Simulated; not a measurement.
Input file for the program:

Input:
```yaml
crystal:
  lattice:
    - [5.0142841298, 0.0, 0.0]
    - [-2.5071420649, 4.3424974382, 0.0]
    - [0.0, 0.0, 3.6572621444]
  atoms:
    - { symbol: La, position: [0.0, 0.0, 0.0] }
    - { symbol: Hg, position: [0.3333333333, 0.6666666667, 0.5] }
    - { symbol: Hg, position: [0.6666666667, 0.3333333333, 0.5] }
kpoints:
  mp_grid: { grid: [10, 10, 11] }
  band_path:
    path:
      - [[0.0, 0.0, 0.0], [0.5, 0.0, 0.0], [0.3333333333, 0.3333333333, 0.0], [0.0, 0.0, 0.0], [0.0, 0.0, 0.5], [0.5, 0.0, 0.5], [0.3333333333, 0.3333333333, 0.5], [0.0, 0.0, 0.5]]  # Γ-M-K-Γ-A-L-H-A
      - [[0.5, 0.0, 0.5], [0.5, 0.0, 0.0]]  # L-M
      - [[0.3333333333, 0.3333333333, 0.5], [0.3333333333, 0.3333333333, 0.0]]  # H-K
    npoints: 12
hamiltonian:
  xc: r2scan
  pseudopotentials: { kind: paw }
scf:
  n_extra_bands: 8
  convergence: { dr2_threshold: 0.0000000001 }
  occupations: { method: gaussian, width: 0.1 }
checkpoint: { write: metal.run }
output:
  forces: true
  stress: true
  eigenvalues: true
  cutoff_correction: 700 eV
  dos:
    e_range: [-15.0, 12.0]
    de: 0.05
    nscf_kmesh: { grid: [14, 14, 17] }
    projected: { site_lists: { cell: [Hg, La] } }
```

Output (shortened):

```
La: projections on atomic orbitals take those of the free atom [Kr 4d10] 4f0 5s2 5p6 5d1 6s2, of charge +0.00 (hamiltonian.pseudopotentials.projection_atoms) …
Pseudopotential: La, paw, valence charge 11
Pseudopotential: Hg, paw, valence charge 20
Functional definition: r2SCAN
Crystal: 3 atoms, lattice volume = 79.635 Å³
Basis set: ecut = 500 eV, 2035 PW (Γ), exchange–correlation on 160×160×108 points (64 copies of the dense FFT grid, shifted against one another)
Bands: 34, of which v1, the nominal top of the filled ones, is band 26 counted from 1 (25 counted from 0)
Symmetry: 24 space group operations
Space group: P6/mmm (ITA 191), of the structure as read, at distance tolerance 4.3e-5 Å
k-points: 84 of 1100
SCF iter   1: F=—  HF=-33922.051657 eV  |F-HF|=—  |Δ(HF+E_count)|=         —  Δρ=9.99e-3  dr2=2.10e-1  dr2_τ=1.45e-2  ethr=1.77e-3  ⟨swp⟩=5.2  Hψ=9520  notcnv=0
preconditioner: auto → Kerker (q_TF=auto, 2.533 Å⁻¹)
SCF iter   2: F=—  HF=-33922.085172 eV  |F-HF|=—  |Δ(HF+E_count)|=   3.35e-2  Δρ=5.78e-3  dr2=8.75e-2  dr2_τ=1.23e-3  ethr=4.12e-4  ⟨swp⟩=2.0  Hψ=4067  notcnv=0  defer=180
SCF iter   3: F=—  HF=-33922.069770 eV  |F-HF|=—  |Δ(HF+E_count)|=   1.54e-2  Δρ=1.31e-3  dr2=1.28e-3  dr2_τ=3.32e-4  ethr=1.72e-4  ⟨swp⟩=3.6  Hψ=4863  notcnv=0  defer=179
SCF iter   4: F=—  HF=-33922.070468 eV  |F-HF|=—  |Δ(HF+E_count)|=   6.98e-4  Δρ=5.81e-4  dr2=8.73e-4  dr2_τ=8.72e-6  ethr=2.51e-6  ⟨swp⟩=2.0  Hψ=5316  notcnv=0  defer=161
SCF iter   5: F=—  HF=-33922.070391 eV  |F-HF|=—  |Δ(HF+E_count)|=   7.69e-5  Δρ=1.48e-4  dr2=1.88e-5  dr2_τ=1.50e-6  ethr=1.71e-6  ⟨swp⟩=2.0  Hψ=4019  notcnv=0  defer=161
SCF iter   6: F=—  HF=-33922.070400 eV  |F-HF|=—  |Δ(HF+E_count)|=   8.49e-6  Δρ=4.94e-5  dr2=4.59e-6  dr2_τ=2.84e-7  ethr=3.69e-8  ⟨swp⟩=2.0  Hψ=4185  notcnv=0  defer=161
SCF iter   7: F=—  HF=-33922.070405 eV  |F-HF|=—  |Δ(HF+E_count)|=   5.73e-6  Δρ=2.22e-5  dr2=8.64e-7  dr2_τ=9.81e-9  ethr=9.00e-9  ⟨swp⟩=2.0  Hψ=2992  notcnv=0  defer=161
SCF iter   8: F=—  HF=-33922.070406 eV  |F-HF|=—  |Δ(HF+E_count)|=   1.66e-7  Δρ=8.64e-6  dr2=1.33e-7  dr2_τ=9.43e-10  ethr=1.70e-9  ⟨swp⟩=2.2  Hψ=3488  notcnv=0  defer=161
SCF iter  10: F=-33922.070406 eV  HF=-33922.070406 eV  |F-HF|=6.55e-11  |Δ(HF+E_count)|=  5.82e-10  Δρ=3.27e-7  dr2=6.08e-11  dr2_τ=6.56e-12  ethr=1.00e-12  ⟨swp⟩=8.4  Hψ=13653  notcnv=0
SCF 1 converged in 10 iterations: F = -33922.070406 eV  dr2 = 6.08e-11
NSCF: frozen V_eff on 111 k-points
NSCF: frozen V_eff on 216 k-points
SCF converged after 10 iterations
Free energy (F): -33922.070406 eV
Harris-Foulkes:  -33922.070406 eV  (|F-HF|=6.55e-11)
Internal energy: -33922.058091 eV  (E = F + TS)
E sigma→0 (E₀):  -33922.064248 eV
Entropy (-TS):   -0.012314 eV (-4.105 meV/atom)
Estimated correction to a cutoff of 700 eV: -0.006327 eV
Fermi energy:    14.459367 eV
--- Per-component energies (eV) ---
  E_band       = -874.770394
  E_kinetic    = 1399.296173
  E_local      = -6128.286955  (includes V_loc(G=0)·N_el)
  E_nonlocal   = 236.934335
  E_hartree    = 2645.667680
  E_xc         = -550.626485
  E_vxc        = -743.524915  (∫ρ·V_xc dr)
  E_paw        = -25377.426653  (= ΣΔE_a)
  E_vpaw       = -979.376390  (= ΣTr[D̂ρ^β])
  E_aug_tail   = 0.000751  (compensation charges beyond the density's cutoff)
  E_vtau       = 48.850804  (kinetic-family band-sum trace: ∫τ·v_τ [+ j·A + Jᵃ·Aᵃ] dr)
  E_ewald      = -6147.387595
  E_core_change = -0.229343  (= ΣΔE_core)
  E_smearing   = -0.012314  (= −TS)
  E_closure    = 0.000000  (closes the sum)
  Σ components = -33922.070406   (vs F -33922.070406, Δ=0.00e0)
  [band-id]    e_kinetic+e_local+e_nonlocal+2·e_hartree+e_vxc+e_vpaw+e_augmentation_tail+e_vtau = -874.770837   (vs E_band -874.770394, Δ=-4.43e-4)
--- Forces (eV/Å), atoms counted from 1 ---
  atom   1  La     0.00000000     0.00000000     0.00000000
  atom   2  Hg     0.00000000     0.00000000     0.00000000
  atom   3  Hg     0.00000000     0.00000000     0.00000000
  max |Σ_I F_I| component: 7.40e-17 eV/Å
--- Stress (GPa, compression-positive) ---
       -0.000443       0.000000       0.000000
        0.000000      -0.000443       0.000000
        0.000000       0.000000       0.001669
  P = ⅓ Tr σ = 0.0003 GPa (0.003 kbar)
--- Band table (eV; the first three rows and the last of 84) ---
  k-point 0: bands = ["-103.4404", "-103.4362", "-51.2626", "-51.2626", "-51.2279", "-51.2178", "-51.2061", "-51.2061", "-20.0058", "-3.2863", "-3.2863", "-2.8673", "5.5491", "6.3693", "6.4684", "6.4684", "6.5702", "6.5702", "6.8475", "6.8475", "6.8821", …
  k-point 1: bands = ["-103.4403", "-103.4362", "-51.2625", "-51.2625", "-51.2281", "-51.2181", "-51.2061", "-51.2061", "-19.9986", "-3.2763", "-3.2763", "-2.9531", "5.6021", "6.4602", "6.4602", "6.4831", "6.5464", "6.5464", "6.8250", "6.8250", "6.9370", …
  k-point 2: bands = ["-103.4403", "-103.4362", "-51.2625", "-51.2625", "-51.2288", "-51.2187", "-51.2061", "-51.2061", "-19.9792", "-3.2493", "-3.2493", "-3.1747", "5.7226", "6.4082", "6.4082", "6.5156", "6.5156", "6.7670", "6.7670", "6.8351", "7.0876", …
  k-point 83: bands = ["-103.4385", "-103.4380", "-51.2674", "-51.2383", "-51.2301", "-51.2266", "-51.2253", "-51.2009", "-19.9132", "-3.7751", "-3.2160", "-3.2066", "5.8168", "6.0870", "6.1259", "6.1334", "6.6640", "6.7612", "7.2563", "7.3671", "7.3816", …
```

Cost: about 80 core-seconds (a rough figure) on shared cores.

The workflow started from an entry of the Crystallography Open Database (COD), which files this formula under 2 space groups. Whether it is the stable phase at ambient conditions was not checked. The r²SCAN relaxation kept the symmetry of its start; its stability against distortions is not shown here. Spin–orbit coupling is left out wherever it is not named.

Potentials: the later of the program's two PAW sets.

The program is a plane-wave DFT code.
